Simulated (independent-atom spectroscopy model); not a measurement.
NaFe₂P₂O₈: ion backscattering

Material: NaFe₂P₂O₈, density 2.776 g/cm³ (from a DFT-relaxed cell). Simulated ion backscattering from a thin film (Rutherford cross sections with L'Ecuyer screening, mean atomic weights, no energy loss or resonances); ideal resolution, and atoms about as light as the ion give no peak.

Conditions: 0.2 MeV ¹H ions, scattering angle 165°.

```
energy (keV)  assignment  relative intensity  kinematic factor  cross section (b/sr)
       156.1           O                38.2            0.7805                  2.12
       168.3          Na                 9.0            0.8417                  4.02
       176.0           P                33.6            0.8799                  7.46
       186.3          Fe               100.0            0.9315                  22.2
```

Task: How do the shares of the listed intensity compare with the atomic fractions?

Result: Fe: 55.3 % of the intensity, 15.4 % of the atoms; O: 21.1 % of the intensity, 61.5 % of the atoms; P: 18.6 % of the intensity, 15.4 % of the atoms; Na: 5.0 % of the intensity, 7.7 % of the atoms. The Rutherford cross section grows roughly as Z².
